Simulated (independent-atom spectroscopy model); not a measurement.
Calculated for a thin film: kinematic factor at the mean atomic weight, Rutherford cross section in the laboratory frame with L'Ecuyer screening, area = atoms × cross section. Energy loss, isotope splitting and nuclear resonances are left out, resolution is ideal, and atoms about as light as the ion give no peak. Conditions: 1 MeV ⁴He ions, scattering angle 160°.

Task: Which composition gives this spectrum?

```
energy (keV)  relative intensity
         807                44.9
         840               100.0
         860                88.6
```

In this model the signal per atom, relative to the largest, is 0.507 for the peak at 807, 0.752 for the peak at 840, 1.00 for the peak at 860.

A. Y₂Ge₅Rh₃
B. YGe₂Rh₂
C. Y₃Ge₂Rh₂
D. YGeRh

Result: C. Assignments: 807 Ge, 840 Y, 860 Rh. Intensity over signal per atom gives Ge 44.9/0.507 ≈ 89, Y 100.0/0.752 ≈ 130, Rh 88.6/1.00 ≈ 89, in the ratio 2 : 3 : 2.
